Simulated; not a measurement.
Q: Monolayer Y$_{2}$NTe$_{2}$ (M2XT2 MXene (fcc sites)-type, P-3m1 in the vacuum cell, 5 atoms) is relaxed with plane-wave PAW r²SCAN+D4. What in-plane lattice and thickness result?

A: a = 3.678 Å; 7.04 Å between the outermost nuclei.

Electronic character: metallic. Work function: 5.20 eV. Gap with spin–orbit coupling: none. Bader charges: Te -0.80, Y +1.80, N -2.01 e.

The layer was typed in or built on a layer type; whether it exists free-standing was not checked. The cell was relaxed with r²SCAN+D4 under the symmetry of its start; its stability against distortions is not shown here. The workflow began spin-polarised and lost its moments. Spin–orbit coupling is left out wherever it is not named.

Potentials: the later of the program's two PAW sets.
